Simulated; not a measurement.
## PrBr3 and its competing phases

The calculation used an electronic-structure code, DFT PBE, scalar-relativistic, plane waves, PAW, and for the lanthanide a 4f-in-core norm-conserving potential. All cells share a 660 eV cutoff and Γ-centred k meshes spaced at most about 0.3 Å⁻¹ (2π included). No spin polarisation.

The zero of energy is the elements' standard structures at the same level; no fitted shifts are applied. The references include crystalline Br.

Temperature and zero-point effects are left out. The reference form of Br is held partly by dispersion forces, which this level lacks.

The competitors are the elements and 2 reference phases of this chemical system (from databases or known types: Pr2Br5, PrBr3), relaxed at the same level; other known phases may be missing.

The candidate was reached from: Cr3Os type (Pm-3n).

Space group Pm-3n (No. 223). a = 6.038 Å, b = 6.038 Å, c = 6.038 Å, α = 90.00°, β = 90.00°, γ = 90.00°
```json
{"atom": "Pr", "site": "2a", "symmetry": "m-3.", "x": "0.0000", "y": "0.0000", "z": "0.0000"}
{"atom": "Br", "site": "6c", "symmetry": "-4m.2", "x": "0.2500", "y": "0.0000", "z": "0.5000"}
```

Question: Is it stable, and against what?

Answer: Not the lowest form: another structure of the same formula lies lower. Its formation energy is -1.406 eV/atom. The lowest competing phase at this composition is this:

| phase | space group | source | share of atoms | ΔE_f (eV/atom) |
| --- | --- | --- | --- | --- |
| PrBr3 | P6_3/m (No. 176) | COD | 1.0000 | -1.901 |

The candidate lies 0.50 eV/atom above this phase (0.49 eV/atom from unrounded values). The candidate matches no cell in the subsets of the Crystallography Open Database and the Materials Project at hand. The margin is far too high for a likely synthesis.

The lanthanide is trivalent by construction, without f bands, f moments or other valences. The reference runs of the other elements, and any phases without the lanthanide, used 420 eV, which shifts energies against them by under 10 meV/atom. The lanthanide's reference is the lowest of its hcp, dhcp and fcc cells.
